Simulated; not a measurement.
**Cs₃As and its competing phases**

Level of theory: DFT PBE, scalar-relativistic, plane waves, PAW. Settings: cutoff 420 eV, Γ-centred meshes spaced at most about 0.3 Å⁻¹, and about 0.25 Å⁻¹ or finer for metals (2π included), Gaussian smearing. No spin polarisation.

Formation energies are uncorrected and refer to the elements' standard structures at the same level.

Temperature and zero-point effects are left out. The reference form of As is held partly by dispersion forces, which this level lacks.

The competitors are the elements and 5 reference phases of this chemical system (from databases or known types: Cs2As3, Cs3As, Cs3As11, Cs3As7, CsAs), relaxed at the same level; other known phases may be missing.

The candidate was reached from: Nb3In type (Cmmm), changed on relaxing.

```
CELL_PARAMETERS angstrom
4.54833 0.00000 0.00000
0.00000 4.54833 0.00000
0.00000 0.00000 13.49891
ATOMIC_POSITIONS crystal
Cs 0.50000 0.50000 0.85460
Cs 0.00000 0.00000 0.50000
Cs 0.50000 0.50000 0.14540
As 0.00000 0.00000 0.00000
```

Task: Where does it stand against these competitors?

Result: Not the lowest form: another structure of the same formula lies lower. Its formation energy is -0.038 eV/atom. The lowest competing phase at this composition is this:

```json
{"phase": "Cs3As", "space group": "P6_3cm (No. 185)", "source": "Materials Project", "share of atoms": "1.0000", "ΔE_f (eV/atom)": "-0.265"}
```

The candidate lies 0.23 eV/atom above this phase. The candidate matches no cell in the subsets of the Crystallography Open Database and the Materials Project at hand. The margin is far too high for a likely synthesis.
